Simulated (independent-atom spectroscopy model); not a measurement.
X-ray reflectivity of NiO / Nb / Ni / SrTiO₃

Calculated: specular X-ray reflectivity by Parratt recursion with Névot-Croce roughness and Henke factors; no beam divergence or background; θ is the grazing angle of incidence, not 2θ. Photon energy 17479.3 eV; layers from the top.

| layer | density (g/cm³) | thickness (nm) | roughness of its top (nm) |
| --- | --- | --- | --- |
| NiO | 6.28 | 7.82 | 0.63 |
| Nb | 8.11 | 7.22 | 0.13 |
| Ni | 8.79 | 24.7 | 0.13 |
| SrTiO₃ | 5.12 | substrate | 0.22 |

(θ (°), log₁₀ R): (0.060, -0.01), (0.070, -0.01), (0.080, -0.01), (0.090, -0.02), (0.100, -0.02), (0.110, -0.02), (0.120, -0.03), (0.130, -0.03), (0.140, -0.04), (0.150, -0.05), (0.160, -0.06), (0.170, -0.10), (0.180, -0.20), (0.190, -0.74), (0.200, -0.70), (0.210, -1.31), (0.220, -0.98), (0.230, -1.04), (0.240, -2.06), (0.250, -1.87), (0.260, -1.67), (0.270, -2.57), (0.280, -2.21), (0.290, -1.64), (0.300, -1.69), (0.310, -2.18), (0.320, -2.34), (0.330, -1.92), (0.340, -1.89), (0.350, -2.25), (0.360, -3.48), (0.370, -2.98), (0.380, -2.60), (0.390, -2.89), (0.400, -5.62), (0.410, -2.92), (0.420, -2.51), (0.430, -2.54), (0.440, -2.97), (0.450, -3.81)

The reflectivity stays below one half from 0.19° on. Away from its ends the grid shows 7 minima deeper than 0.02 in log₁₀ R, and log₁₀ R is -3.8 at 0.45°.
